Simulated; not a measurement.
BeS:
```yaml
crystal:
  lattice:
    - [0.00000, 2.39814, 2.39814]
    - [2.39814, 0.00000, 2.39814]
    - [2.39814, 2.39814, 0.00000]
  atoms:
    - { symbol: S, position: [0.75000, 0.75000, 0.75000] }
    - { symbol: Be, position: [0.00000, 0.00000, 0.00000] }
```

Tensor components refer to the Cartesian frame of this cell.

Task: Give the high-frequency dielectric tensor and the Born effective charge tensors of the independent atoms from DFPT, LDA in a plane-wave PAW code.

Result: 
ε∞:
```
5.43  0.00  0.00
0.00  5.43  0.00
0.00  0.00  5.43
```
Z* of atom 1 (S), rows: field, columns: displacement, in e:
```
-1.54   0.00   0.00
 0.00  -1.54   0.00
 0.00   0.00  -1.54
```
Z* of atom 2 (Be), rows: field, columns: displacement, in e:
```
1.54  0.00  0.00
0.00  1.54  0.00
0.00  0.00  1.54
```

Space group F-43m (zinc blende). The LDA relaxation kept the symmetry of its start; phonons on a q-mesh show no instability.

Potentials: the later of the program's two PAW sets.
